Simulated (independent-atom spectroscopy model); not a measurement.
**X-ray reflectivity of CaF₂ / TiO₂ / MgO**

Simulated: specular X-ray reflectivity by Parratt recursion with Névot-Croce roughness and Henke factors; no beam divergence or background; θ is the grazing angle of incidence, not 2θ. Photon energy 8047.8 eV; layers from the top.

| layer | density (g/cm³) | thickness (nm) | roughness of its top (nm) |
| --- | --- | --- | --- |
| CaF₂ | 2.9 | 18.4 | 0.95 |
| TiO₂ | 3.88 | 40 | 0.37 |
| MgO | 3.58 | substrate | 0.76 |

| θ (°) | log₁₀ R |
| --- | --- |
| 0.07 | -0.01 |
| 0.09 | -0.01 |
| 0.11 | -0.02 |
| 0.13 | -0.02 |
| 0.15 | -0.03 |
| 0.17 | -0.03 |
| 0.19 | -0.04 |
| 0.21 | -0.05 |
| 0.23 | -0.07 |
| 0.25 | -0.13 |
| 0.27 | -0.49 |
| 0.29 | -1.37 |
| 0.31 | -1.15 |
| 0.33 | -1.10 |
| 0.35 | -1.30 |
| 0.37 | -1.54 |
| 0.39 | -1.77 |
| 0.41 | -2.26 |
| 0.43 | -2.55 |
| 0.45 | -2.59 |
| 0.47 | -2.56 |
| 0.49 | -2.34 |
| 0.51 | -2.30 |
| 0.53 | -2.39 |
| 0.55 | -2.45 |
| 0.57 | -2.53 |
| 0.59 | -2.78 |
| 0.61 | -3.13 |
| 0.63 | -3.34 |
| 0.65 | -3.59 |
| 0.67 | -3.67 |
| 0.69 | -3.34 |
| 0.71 | -3.21 |
| 0.73 | -3.23 |
| 0.75 | -3.22 |
| 0.77 | -3.21 |
| 0.79 | -3.34 |
| 0.81 | -3.60 |
| 0.83 | -3.85 |
| 0.85 | -4.09 |
| 0.87 | -4.60 |
| 0.89 | -4.66 |
| 0.91 | -4.20 |
| 0.93 | -4.06 |
| 0.95 | -4.00 |
| 0.97 | -3.91 |
| 0.99 | -3.88 |
| 1.01 | -3.99 |
| 1.03 | -4.20 |
| 1.05 | -4.39 |
| 1.07 | -4.63 |
| 1.09 | -5.23 |
| 1.11 | -6.29 |
| 1.13 | -5.23 |
| 1.15 | -4.95 |
| 1.17 | -4.76 |
| 1.19 | -4.57 |
| 1.21 | -4.50 |
| 1.23 | -4.57 |
| 1.25 | -4.72 |

The reflectivity stays below one half from 0.27° on. Away from its ends the grid shows 5 minima deeper than 0.02 in log₁₀ R, and log₁₀ R is -4.7 at 1.25°. Above the critical angle this step would barely resolve the fastest fringes.
